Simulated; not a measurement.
Formation energies at 0 K from plane-wave PAW PBE, against the elements in the same set-up, with no fitted corrections:

```json
[
 {"phase": "SiNi2, Pnma (Si on 4c, Ni on 4c, Ni on 4c)", "ΔH_f (eV/atom)": "-0.547"},
 {"phase": "SiNi, Pnma (Si on 4c, Ni on 4c)", "ΔH_f (eV/atom)": "-0.504"},
 {"phase": "SiNi3, Cu3Au type", "ΔH_f (eV/atom)": "-0.457"}
]
```

### Question
Is Si2Ni, fluorite or antifluorite type stable against these phases and the elements? Estimate its formation energy too.

### Answer
Its ΔH_f is -0.353 eV/atom. The lowest competing mixture is 0.67 SiNi + 0.33 Si (fractions of atoms) at -0.336 eV/atom, so it lies 17 meV/atom below it and is stable within this set. The full set behind this holds at least three quarters of the ordered compounds of these elements in the selection from the Crystallography Open Database that was checked; others could change the result.

All cells were relaxed under the symmetry of their starts (and spin orders); stability against distortions was not tested throughout. Rows with no word on spin ran without spin polarisation.

Potentials: the earlier of the program's two PAW sets.

Formation energies count from the lowest solids of the elements computed at the same level, not from gases.
